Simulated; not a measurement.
**Notes on LaBi₂Au**

```xyz
8
Lattice="4.6488 0.0000 0.0000 0.0000 4.6488 0.0000 0.0000 0.0000 9.9819" Properties=species:S:1:pos:R:3 pbc="T T T"
Bi    1.1622    1.1622    8.1742
Bi    3.4866    3.4866    1.8077
La    3.4866    3.4866    7.6012
La    1.1622    1.1622    2.3807
Bi    3.4866    1.1622    4.9910
Bi    1.1622    3.4866    4.9910
Au    3.4866    1.1622    0.0000
Au    1.1622    3.4866    0.0000
```

Method: LDA, no spin polarisation; PAW, plane waves to 420 eV, 7×7×4 Γ-centred mesh, fermi-dirac occupations (width 0.1 eV), atoms fixed.

**Question.** What does the stress say?

**Answer.** The pressure is -1.8 GPa (compression positive), so with the atoms held at these fractions the cell would first shrink.

**Question.** Is it stable against the elements?

**Answer.** -0.69 eV an atom against the elements' usual phases (free molecules for gases, crystals otherwise, with no correction for O₂ or N₂), so it is bound against them; other compounds may still compete. Relaxing would lower it.

**Question.** Is there a gap?

**Answer.** It is a metal, with about 2.5 states/eV a cell as the mean within 0.25 eV of the Fermi level, mostly Bi p (52 %) and La d (20 %).

**Question.** Give the Bader charges.

**Answer.** Bader charges in e: La +1.34, Bi -0.47 to -0.14, Au -0.73. In the mean La gives up most and Au takes most.

Origin: a known structure type with other elements, at an estimated volume, so it need not be a known compound. Caveats: f levels without a U or exact exchange are poorly placed.

The run behind this (8 atoms in its input) needed 62 s of wall time on one thread (processor not recorded). The program was a development build.
